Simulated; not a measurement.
## AcSi3 in the AuCu3-type structure

Computed with an electronic-structure code (plane waves, PAW, 600 eV cutoff): PBE, scalar-relativistic, no spin polarisation, Γ-centred 8×8×8 mesh, 0.05 eV Gaussian smearing; PAW files: the program's generated set soft_2.

```
Ac Si
1.0
     4.44260    0.00000    0.00000
     0.00000    4.44260    0.00000
     0.00000    0.00000    4.44260
Ac Si
1 3
Direct
  0.00000 0.00000 0.00000
  0.00000 0.50000 0.50000
  0.50000 0.50000 0.00000
  0.50000 0.00000 0.50000
```

The start was a prototype's sites filled with these elements, not a measured cell.

The cell above was scaled in volume, its shape and atoms being fixed by the lattice's symmetry. Energies are counted from the cell above.

Cell and atoms are those of this level's equilibrium.

```json
{"V (Å³/atom)": "20.715", "ΔE (meV/atom)": "15.23", "P from the stress (GPa)": "4.25"}
{"V (Å³/atom)": "21.044", "ΔE (meV/atom)": "7.88", "P from the stress (GPa)": "2.97"}
{"V (Å³/atom)": "21.482", "ΔE (meV/atom)": "1.94", "P from the stress (GPa)": "1.41"}
{"V (Å³/atom)": "21.920", "ΔE (meV/atom)": "0.00", "P from the stress (GPa)": "0.00"}
{"V (Å³/atom)": "22.359", "ΔE (meV/atom)": "1.73", "P from the stress (GPa)": "-1.29"}
{"V (Å³/atom)": "22.797", "ΔE (meV/atom)": "6.83", "P from the stress (GPa)": "-2.45"}
{"V (Å³/atom)": "23.455", "ΔE (meV/atom)": "20.12", "P from the stress (GPa)": "-4.00"}
{"V (Å³/atom)": "24.113", "ΔE (meV/atom)": "39.30", "P from the stress (GPa)": "-5.30"}
```

Question: Do the energies and the pressures agree? Compare −ΔE/ΔV between neighbouring points (1 meV/Å³ = 0.1602 GPa) with the mean of their pressures.

Answer: 
| interval (Å³/atom) | −ΔE/ΔV (GPa) | mean P (GPa) |
| --- | --- | --- |
| 20.71 to 21.04 | 3.6 | 3.6 |
| 21.04 to 21.48 | 2.2 | 2.2 |
| 21.48 to 21.92 | 0.7 | 0.7 |
| 21.92 to 22.36 | -0.6 | -0.6 |
| 22.36 to 22.80 | -1.9 | -1.9 |
| 22.80 to 23.45 | -3.2 | -3.2 |
| 23.45 to 24.11 | -4.7 | -4.6 |
They differ by 0.03 GPa at most.

Question: What do the two routes give for V0, B0 and B0′?

Answer: A third-order Birch–Murnaghan fit of the energies: V0 = 21.92 Å³/atom, B0 = 67 GPa, B0′ = 3.7. A polynomial of P in ln V, with B = −dP/d ln V at P = 0: V0 = 21.92 Å³/atom, B0 = 67 GPa, B0′ = 3.9.

B0·V0 = 67.0 GPa × 21.92 Å³ = 9.17 eV/atom sets the scale: near the minimum ΔE ≈ ½ B0 V0 x², with x = V/V0 − 1, and a pressure of 0.7 GPa squeezes the volume by about 1 %. At the ends of the curve: x = −5.5 % predicts 13.9 meV/atom and the run gives 15.2; x = +10.0 % predicts 45.7 meV/atom and the run gives 39.3. The lopsidedness is anharmonic: atoms resist being pushed together more than being pulled apart.

These numbers lack spin–orbit coupling. The cell is a metal with an odd number of electrons, and spin polarisation wasn't tried. A displaced or strained copy of the relaxed cell lay 0.8 meV/atom lower, so on this mesh the structure isn't a minimum; in a metal a finer mesh can change so small a difference.

Time and hardware: 9 of the runs behind this (PBE single point; inputs of 4 atoms) needed 2.8 to 16 s of wall time each (median 3.9 s), on 2 threads (processor not recorded). The program was a development build.
